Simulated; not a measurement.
Relaxed-ion elastic tensor of Ce (fcc (Cu type), space group No. 225) in GPa (Voigt order), PBE+D3(BJ) in a plane-wave PAW code; density 9.61 g/cm³, 24.21 Å³ per atom.

```tsv
	1	2	3	4	5	6
1	69.0	35.5	35.5	0.0	0.0	0.0
2	35.5	69.0	35.5	0.0	0.0	0.0
3	35.5	35.5	69.0	0.0	0.0	0.0
4	0.0	0.0	0.0	62.3	0.0	0.0
5	0.0	0.0	0.0	0.0	62.3	0.0
6	0.0	0.0	0.0	0.0	0.0	62.3
```

Q: Is the crystal mechanically stable?

A: Yes: the smallest eigenvalue of C is 33.5 GPa.

Q: Work out the Voigt, Reuss and Hill averages.

A: K_V = 46.7, K_R = 46.7, K_H = 46.7; G_V = 44.1, G_R = 29.9, G_H = 37.0 GPa.

Q: Give Young's modulus, Poisson's ratio, Pugh's ratio and the universal anisotropy index.

A: E = 9KG/(3K + G) = 87.8 GPa; ν = 0.19; K/G = 1.26 (brittle by the Pugh limit of 1.75); A_U = 5G_V/G_R + K_V/K_R − 6 = 2.38.

Q: Estimate the sound speeds and the Debye temperature.

A: v_l = √((K + 4G/3)/ρ) = 3160 m/s, v_t = √(G/ρ) = 1960 m/s, mean 2160 m/s; Θ = (h/k)(3n/4πV)^(1/3) v_m = 223 K.

Q: Give the Zener ratio and Young's modulus along [100], [110] and [111].

A: A = 2C44/(C11 − C12) = 3.72; 1/E = S11 − 2(S11 − S12 − S44/2)Γ with Γ = 0, 1/4, 1/3 gives 44.9, 88.0, 129 GPa.

Q: Solve the Christoffel equation for the three sound speeds along [100], [110], [111].

A: Eigenvalues of C_ijkl n_j n_l equal ρv². In km/s, slowest first: [100] 2.55, 2.55, 2.68; [110] 1.32, 2.55, 3.45; [111] 1.82, 1.82, 3.67.

Space group Fm-3m (fcc (Cu type)). The PBE+D3(BJ) relaxation kept the symmetry of its start. The workflow began spin-polarised and lost its moments. The volume lies over 15 % below that of the usual cell of this phase: another minimum, or an error of the functional. The 4f shell is in the valence. No Hubbard U is applied. The pairwise dispersion correction was not fitted to metals. As this level gives no gap, shear constants depend on the k-mesh and smearing (Fermi–Dirac, 0.1 eV here). On the denser mesh and wider smearing of the elastic run this cell carries a stress of 0.4 GPa. Spin–orbit coupling is left out wherever it is not named.

Potentials: the later of the program's two PAW sets.
